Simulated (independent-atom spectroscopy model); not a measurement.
Calculated: angle-resolved photoelectron peak ratio of a uniform film on a substrate, with effective attenuation lengths from TPP-2M inelastic mean free paths (nominal band gaps) corrected for elastic scattering by the single-scattering albedo, Dirac-Hartree-Slater cross sections, magic-angle geometry in the dipole approximation. Angles are from the surface normal. Film C (2.06 g/cm³) on Si (2.33 g/cm³), photon energy 5414.7 eV, peaks C 1s (film) and Si 1s (substrate).

Attenuation lengths: 9.92 nm for the film peak in the film, 7.28 nm for the substrate peak in the film and 6.42 nm in the substrate.

Question: The model is R = R∞·[1 − exp(−d/(L_f cos θ))]/exp(−d/(L_s cos θ)), with L_f and L_s the lengths of the film and substrate peaks in the film, and R∞ = 0.1038 the ratio of the two bulk signals. How thick is the film?

| emission angle (°) | film/substrate ratio |
| --- | --- |
| 0 | 0.00732 |
| 10 | 0.00744 |
| 20 | 0.00782 |
| 30 | 0.00853 |
| 40 | 0.00973 |
| 45 | 0.0106 |
| 50 | 0.0118 |
| 55 | 0.0133 |

Answer: d = 0.66 nm. At normal emission 1 − exp(−d/L_f) = 0.0644 and exp(−d/L_s) = 0.913, which gives R ≈ 0.00732.
